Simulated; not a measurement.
How far is this LaLuF2 from the hull?

The calculation used an electronic-structure code, DFT PBE, scalar-relativistic, plane waves, PAW. All cells share a 420 eV cutoff and Γ-centred k meshes spaced at most about 0.3 Å⁻¹ (about 0.25 or finer for metals, 2π included). No spin polarisation.

The zero of energy is the elements' standard structures at the same level (F₂ as a molecule); no fitted shifts are applied.

These are static total energies at zero pressure.

The competitors are the elements and 3 reference phases of this chemical system (from databases or known types: LaF2, LaF3, LuF3), relaxed at the same level; other known phases may be missing.

The candidate was reached from: LiCu2Sn type (P6_3/mmc).

```cif
data_structure
_symmetry_space_group_name_H-M 'P6_3/mmc'
_symmetry_Int_Tables_number 194
_cell_length_a 4.1230
_cell_length_b 4.1230
_cell_length_c 12.0416
_cell_angle_alpha 90.000
_cell_angle_beta 90.000
_cell_angle_gamma 120.000
_cell_volume 177.27
loop_
_atom_site_label
_atom_site_type_symbol
_atom_site_symmetry_multiplicity
_atom_site_Wyckoff_symbol
_atom_site_fract_x
_atom_site_fract_y
_atom_site_fract_z
_atom_site_occupancy
La1 La 2 a 0.00000 0.00000 0.50000 1
Lu1 Lu 2 c 0.66667 0.33333 0.75000 1
F1 F 4 f 0.66667 0.33333 0.55989 1
```

Question: Into what would it decompose?

Answer: Its formation energy is -2.490 eV/atom. The lowest competing mixture at this composition is this:

| phase | space group | source | share of atoms | ΔE_f (eV/atom) |
| --- | --- | --- | --- | --- |
| La | - | element | 0.0833 | 0.000 |
| Lu | - | element | 0.2500 | 0.000 |
| LaF3 | P-3c1 (No. 165) | Materials Project | 0.6667 | -4.139 |

The mixture lies at -2.759 eV/atom, and the candidate lies 0.27 eV/atom above it. The candidate matches no cell in the subsets of the Crystallography Open Database and the Materials Project at hand. The margin is far too high for a likely synthesis.
